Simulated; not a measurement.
KNbO$_{3}$ (cubic perovskite)

```yaml
crystal:
  lattice:
    - [4.02640, 0.00000, 0.00000]
    - [0.00000, 4.02640, 0.00000]
    - [0.00000, 0.00000, 4.02640]
  atoms:
    - { symbol: K, position: [0.00000, 0.00000, 0.00000] }
    - { symbol: Nb, position: [0.50000, 0.50000, 0.50000] }
    - { symbol: O, position: [0.00000, 0.50000, 0.50000] }
    - { symbol: O, position: [0.50000, 0.50000, 0.00000] }
    - { symbol: O, position: [0.50000, 0.00000, 0.50000] }
```

In this cell atom 1 (K, nearest neighbour O at 2.847 Å; its periodic images, 4.0 Å or more away, move with it) is moved by u·(0.707, 0.707, 0.000) + v·(0.000, 0.000, 1.000); the rest is frozen.

Calculation: PBE (plane waves to 420 eV, PAW, scalar-relativistic). k mesh 7×7×7 (Γ-centred), Fermi-Dirac smearing 0.05 eV. The energy includes the smearing's −TS. KNbO3 is run without spin polarisation. KNbO3 was relaxed with its symmetry unable to fall. This is a high-temperature form of KNbO3.

Changes of ΔE (meV/cell) from the point u = 0.000 Å, v = 0.000 Å when one coordinate moves alone (two changes are said to add if the coupling is within 5 % of the smaller one, nearly so within 20 %):

```tsv
point	change
u = 0.000 Å, v = -0.430 Å	353.3
u = 0.000 Å, v = -0.215 Å	85.2
u = -0.430 Å, v = 0.000 Å	387.9
u = -0.215 Å, v = 0.000 Å	87.1
u = 0.215 Å, v = 0.000 Å	87.1
u = 0.430 Å, v = 0.000 Å	387.9
u = 0.000 Å, v = 0.215 Å	85.2
u = 0.000 Å, v = 0.430 Å	353.3
```

Problem. What is the change at u = -0.215 Å, v = -0.215 Å, where both move, and how far is it from the sum?

Solution. The sum of the single changes is 87.1 + (85.2) = 172.3; the calculation gives 182.3, so the coupling contributes 10.0 (under 20 % of the smaller single change, nearly additive).

Problem. What is the change at u = 0.215 Å, v = -0.430 Å, where both move, and how far is it from the sum?

Solution. The sum of the single changes is 87.1 + (353.3) = 440.4; the calculation gives 482.6, so the coupling contributes 42.2 (over 20 % of the smaller single change, not additive).

Problem. What is the change at u = 0.430 Å, v = -0.430 Å, where both move, and how far is it from the sum?

Solution. The sum of the single changes is 387.9 + (353.3) = 741.2; the calculation gives 903.0, so the coupling contributes 161.8 (over 20 % of the smaller single change, not additive).

(A displaced cell: forces are minus the slopes of the energy, force constants its curvatures, and phonons follow from these.)
